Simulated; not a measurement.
An input:

Input:
```yaml
crystal:
  lattice:
    - [4.3513151184, 0.0, 0.0]
    - [0.0, 4.3513151184, 0.0]
    - [0.0, 0.0, 6.1561453675]
  atoms:
    - { symbol: Ge, position: [0.0, 0.0, 0.0] }
    - { symbol: Te, position: [0.0, 0.0, 0.5] }
    - { symbol: Te, position: [0.5, 0.5, 0.0] }
    - { symbol: Pb, position: [0.5, 0.5, 0.5] }
kpoints:
  mp_grid: { grid: [10, 10, 7] }
  band_path:
    path:
      - [[0.0, 0.0, 0.0], [0.0, 0.5, 0.0], [0.5, 0.5, 0.0], [0.0, 0.0, 0.0], [0.0, 0.0, 0.5], [0.0, 0.5, 0.5], [0.5, 0.5, 0.5], [0.0, 0.0, 0.5]]  # Γ-X-M-Γ-Z-R-A-Z
      - [[0.0, 0.5, 0.0], [0.0, 0.5, 0.5]]  # X-R
      - [[0.5, 0.5, 0.0], [0.5, 0.5, 0.5]]  # M-A
    npoints: 12
basis: { xc_grid: 2 }
hamiltonian:
  xc: lda
  pseudopotentials: { kind: paw }
scf:
  n_extra_bands: 8
  convergence: { dr2_threshold: 0.0000000001 }
  occupations: { method: gaussian, width: 0.05 }
checkpoint: { write: metal.run }
output:
  forces: true
  stress: true
  eigenvalues: true
  cutoff_correction: 700 eV
  dos:
    e_range: [-15.0, 12.0]
    de: 0.05
    nscf_kmesh: { grid: [14, 14, 10] }
    projected: { site_lists: { cell: [Ge, Pb, Te] } }
```

### Question
How many symmetry operations and irreducible k-points will the run report?

### Answer
16 operations, 84 of 700 k-points.

### Question
With a cutoff of 420 eV, how many plane waves at Γ?

### Answer
2277.

It took about 100 core-seconds (a rough figure) on shared server cores.

Space group P4/mmm. The first step of the workflow began from a Materials Project structure, measured or hypothetical; the Crystallography Open Database copy checked does not list it. With Ge and Pb taken as one species the cell has the higher symmetry Fm-3m, so it may be an ordered model of a mixed-site phase. Its standing as an ambient phase is unchecked. The cell was relaxed with LDA under the symmetry of its start. At this level the phase is dynamically unstable (imaginary phonons). Scalar-relativistic: spin–orbit coupling is off unless named, which matters more the heavier the elements.

Potentials: the later of the program's two PAW sets.

The program is a plane-wave DFT code.
